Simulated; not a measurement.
Relaxed-ion elastic tensor of MoPd (L1₀ or tetragonal B2, P4/mmm) in GPa (Voigt order), the unnamed program at the PBEsol level (PAW); density 11.43 g/cm³, 14.70 Å³ per atom.

```
 505  88.8   183   0.0   0.0   0.0
88.8   505   183   0.0   0.0   0.0
 183   183   398   0.0   0.0   0.0
 0.0   0.0   0.0   158   0.0   0.0
 0.0   0.0   0.0   0.0   158   0.0
 0.0   0.0   0.0   0.0   0.0  42.3
```

Is the crystal mechanically stable?

Yes: the smallest eigenvalue of C is 42.3 GPa.

Work out the Voigt, Reuss and Hill averages.

K_V = 258, K_R = 258, K_H = 258; G_V = 135, G_R = 99.5, G_H = 117 GPa.

Give Young's modulus, Poisson's ratio, Pugh's ratio and the universal anisotropy index.

E = 9KG/(3K + G) = 305 GPa; ν = 0.30; K/G = 2.20 (ductile by the Pugh limit of 1.75); A_U = 5G_V/G_R + K_V/K_R − 6 = 1.79.

Estimate the sound speeds and the Debye temperature.

v_l = √((K + 4G/3)/ρ) = 6020 m/s, v_t = √(G/ρ) = 3200 m/s, mean 3580 m/s; Θ = (h/k)(3n/4πV)^(1/3) v_m = 435 K.

Solve the Christoffel equation for the three sound speeds along x, y, z.

Eigenvalues of C_ijkl n_j n_l equal ρv². In km/s, slowest first: x 1.92, 3.72, 6.65; y 1.92, 3.72, 6.65; z 3.72, 3.72, 5.90.

How much does each axis shrink under pressure?

Linear compressibilities β_i = Σ_j S_ij (j = 1 to 3): x 1.3, y 1.3, z 1.3 per TPa.

The start of the workflow was typed in or built on a structure type; neither database checked (COD, Materials Project) lists it. Its standing as an ambient phase is unchecked. The PBEsol relaxation kept the symmetry of its start; of distortions, only those at the zone centre were tested. The run is not spin-polarised. As this level gives no gap, shear constants depend on the k-mesh and smearing (Fermi–Dirac, 0.1 eV here). On the denser mesh and wider smearing of the elastic run this cell carries a stress of 0.3 GPa.

Potentials: the earlier of the program's two PAW sets. The files were generated under PBE; for other functionals the program regenerates the frozen cores, and for LDA and PBEsol the local potential too.
